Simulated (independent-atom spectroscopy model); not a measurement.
# X-ray reflectivity of SiC / Nb₂O₅ / Si

Model calculation of the specular X-ray reflectivity by Parratt recursion with Névot-Croce roughness and Henke factors; no beam divergence or background; θ is the grazing angle of incidence, not 2θ. Photon energy 8047.8 eV; layers from the top.

```tsv
layer	density (g/cm³)	thickness (nm)	roughness of its top (nm)
SiC	3.16	3.64	0.97
Nb₂O₅	4.01	22.9	0.48
Si	2.33	substrate	0.68
```

(θ (°), log₁₀ R): (0.090, -0.01), (0.130, -0.01), (0.170, -0.02), (0.210, -0.03), (0.250, -0.07), (0.290, -0.35), (0.330, -1.54), (0.370, -1.24), (0.410, -1.83), (0.450, -2.50), (0.490, -2.09), (0.530, -2.39), (0.570, -3.52), (0.610, -2.96), (0.650, -2.84), (0.690, -3.40), (0.730, -4.27), (0.770, -3.39), (0.810, -3.43), (0.850, -4.18), (0.890, -4.34), (0.930, -3.74), (0.970, -3.84), (1.010, -4.59), (1.050, -4.63), (1.090, -4.11), (1.130, -4.19), (1.170, -4.82), (1.210, -5.17), (1.250, -4.57), (1.290, -4.57), (1.330, -5.08), (1.370, -6.04), (1.410, -5.17), (1.450, -5.05), (1.490, -5.40), (1.530, -6.76), (1.570, -6.07), (1.610, -5.68), (1.650, -5.82), (1.690, -6.41), (1.730, -7.12), (1.770, -6.60), (1.810, -6.44), (1.850, -6.47), (1.890, -6.70), (1.930, -7.31), (1.970, -7.53), (2.010, -6.85), (2.050, -6.71)

The reflectivity stays below one half from 0.29° on. Away from its ends the grid shows 11 minima deeper than 0.02 in log₁₀ R, and log₁₀ R is -6.7 at 2.05°.
